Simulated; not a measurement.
## Fast substrates for surface-wave filters

A short materials screen. A thin piezoelectric film on a fast substrate raises the frequency that a given finger pitch reaches and keeps the wave at the surface.

4H-SiC serves as the reference. Isotropic (polycrystal) averages. Wavelength 0.8 μm (twice a pitch of 0.4 μm); target 5 GHz. All rows have a gap at this level.

Data:

Levels of theory: v_l, v_t: PBE, elastic tensor, Hill average; density: PBE, relaxed cell.

Working rules: ν = (v_l² − 2v_t²)/(2(v_l² − v_t²)); v_R ≈ v_t (0.87 + 1.12ν)/(1 + ν); f = v_R/wavelength; pitch = v_R/2f.

| crystal | v_l (km/s) | v_t (km/s) | density (g/cm³) | Poisson ratio | Rayleigh speed (km/s) | frequency (GHz) | pitch for the target (nm) |
|---|---|---|---|---|---|---|---|
| 4H-SiC, reference | 12.05 | 7.64 | 3.17 | 0.164 | 6.916 | 8.65 | 692 |
| BAs (zinc blende) | 7.65 | 4.96 | 5.12 | 0.137 | 4.465 | 5.58 | 447 |
| CdSiP2 (chalcopyrite) | 5.72 | 3.19 | 3.88 | 0.274 | 2.947 | 3.68 | 295 |
| LiCl (rock salt) | 5.34 | 3.14 | 2.06 | 0.236 | 2.882 | 3.60 | 288 |
| LiH (rock salt) | 10.66 | 7.21 | 0.82 | 0.078 | 6.403 | 8.00 | 640 |
| LiF (rock salt) | 7.10 | 4.25 | 2.56 | 0.221 | 3.890 | 4.86 | 389 |
| AlN (zinc blende) | 10.51 | 6.13 | 3.19 | 0.242 | 5.632 | 7.04 | 563 |
| Si (diamond type) | 8.69 | 5.23 | 2.28 | 0.216 | 4.782 | 5.98 | 478 |
| Be2C (Fm-3m) | 14.38 | 9.67 | 2.46 | 0.087 | 8.606 | 10.76 | 861 |
| cubic BN | 15.93 | 10.49 | 3.46 | 0.117 | 9.401 | 11.75 | 940 |

Runs started from generated or typed cells of the structure named: BAs; CdSiP2; AlN; Si; cubic BN. Over 15 meV/atom above the lowest phase of their formula at hand: AlN (24 meV/atom, r²SCAN), cubic BN (60 meV/atom, r²SCAN). Spin–orbit coupling is left out unless named.

Worked example:

Arithmetic for Be2C:

- ν = (14.38² − 2 × 9.67²)/(2 × (14.38² − 9.67²)) = 0.087
- v_R = 9.67 × (0.87 + 1.12 × 0.087)/(1 + 0.087) = 8.606 km/s
- f = 8.606/0.8 = 10.76 GHz
- pitch for the target: 500 × 8.606/5 = 861 nm

Arithmetic for 4H-SiC:

ν = (12.05² − 2 × 7.64²)/(2 × (12.05² − 7.64²)) = 0.164; v_R = 7.64 × (0.87 + 1.12 × 0.164)/(1 + 0.164) = 6.916 km/s; f = 6.916/0.8 = 8.65 GHz; pitch for the target: 500 × 6.916/5 = 692 nm.

Result:

In order of Rayleigh speed, highest first: cubic BN (9.401 ± 0.46), Be2C (8.606 ± 0.41), 4H-SiC (6.916 ± 0.35), LiH (6.403 ± 0.30), AlN (5.632 ± 0.30), Si (4.782 ± 0.25) ≈ BAs (4.465 ± 0.22), LiF (3.890 ± 0.20), CdSiP2 (2.947 ± 0.16) ≈ LiCl (2.882 ± 0.15). The ± follows from allowances picked for this note (v_l 5 %, v_t 5 %, 3 % for the model), carried to first order and added in quadrature; ≈ joins neighbours closer than their two ± added in quadrature. At the edge of that rule, so that a last digit could turn the call: Si and BAs. 2 of the 9 others clearly beat the reference on this figure.

The usual expectation is that Rayleigh speed falls with density (speed goes as √(modulus/density), and light-element solids have the best ratio). These rows show no such trend (rank correlation 0.01 over 10 rows); without LiCl it is −0.27.

Caveats:

Single-crystal speeds depend on cut and direction, and the film changes the speed. Where several phases of a formula are at hand, those over 0.1 eV/atom above the lowest were not drawn (by r²SCAN where it compared them, else by the largest value; a layered or molecular lowest phase counts only with a dispersion term); other phases could lie lower still. The rows are a sample of crystals with v_t over 3 km/s, picked without regard to agreement with measurement. Limits of the draw: gap over 0.3 eV, v_l over 1.45 v_t, v_t over 3 km/s; for moduli and speeds, an anisotropy index under 2.5, no layered crystals; no unfamiliar magnets, and cubic perovskites only if shown or known to be stable. As a rule kept out of such tables: 4f compounds, open-shell compounds run without a Hubbard term, cells found unstable in the tests at hand, cells close to a higher symmetry, and runs set to a pressure or over 12 % in volume from the crystal's fullest run.
